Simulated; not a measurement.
Input:

TiO:
```cif
data_OTi
_chemical_formula_sum 'Ti1 O1'
_space_group_name_H-M_alt 'P 1'
_space_group_IT_number 1
_cell_length_a 2.95715
_cell_length_b 2.95715
_cell_length_c 2.95715
_cell_angle_alpha 60.000
_cell_angle_beta 60.000
_cell_angle_gamma 60.000
loop_
_space_group_symop_operation_xyz
  'x, y, z'
loop_
_atom_site_label
_atom_site_type_symbol
_atom_site_fract_x
_atom_site_fract_y
_atom_site_fract_z
_atom_site_occupancy
Ti1 Ti 0.00000 0.00000 0.00000 1
O1 O 0.50000 0.50000 0.50000 1
```

This is the LDA-relaxed structure.

Problem. All from LDA in a plane-wave PAW code, unless another level is named. Estimate the bulk modulus (Birch–Murnaghan fit).

Solution. 2710 kbar.

Problem. Predict the highest zone-centre frequency.

Solution. 12.88 THz.

Problem. Predict the elastic constants (relaxed ions, GPa).

Solution. C11 = 630, C12 = 92.2, C44 = 24.8.

Space group Fm-3m (rock salt). The workflow started from an entry of the Crystallography Open Database (COD), which files this formula under 2 space groups. Its standing as an ambient phase is unchecked. The LDA relaxation kept the symmetry of its start; of distortions, only those at the zone centre were tested. No spin polarisation was allowed. Without spin polarisation and U, an open-shell compound can come out a false metal. As this level gives no gap, shear constants depend on the k-mesh and smearing (Fermi–Dirac, 0.1 eV here). As this level gives no gap, phonon frequencies hold no LO–TO term and depend on the k-mesh and smearing (Fermi–Dirac, 0.1 eV here).

Potentials: the later of the program's two PAW sets.
